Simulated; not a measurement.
SiO2:
```yaml
crystal:
  lattice:
    - [4.98225, 0.00000, 0.00000]
    - [-2.49112, 4.31475, 0.00000]
    - [0.00000, 0.00000, 5.46735]
  atoms:
    - { symbol: Si, position: [0.47681, 0.00000, 0.66667] }
    - { symbol: Si, position: [0.00000, 0.47681, 0.33333] }
    - { symbol: Si, position: [0.52319, 0.52319, 0.00000] }
    - { symbol: O, position: [0.41599, 0.25531, 0.79569] }
    - { symbol: O, position: [0.74469, 0.16068, 0.46236] }
    - { symbol: O, position: [0.83932, 0.58401, 0.12902] }
    - { symbol: O, position: [0.25531, 0.41599, 0.20431] }
    - { symbol: O, position: [0.16068, 0.74469, 0.53764] }
    - { symbol: O, position: [0.58401, 0.83932, 0.87098] }
```

Relaxed with HSE06.

### Question
Give charges and volumes of the independent atoms from Bader basins, plane-wave PAW HSE06.

### Answer


| atom | Bader charge (e) | Bader volume (Å³) |
|---|---|---|
| Si1 | +3.36 | 2.7 |
| O4 | -1.68 | 18.2 |

Space group P3_221. The cell was relaxed with HSE06 under the symmetry of its start.

Potentials: the later of the program's two PAW sets.
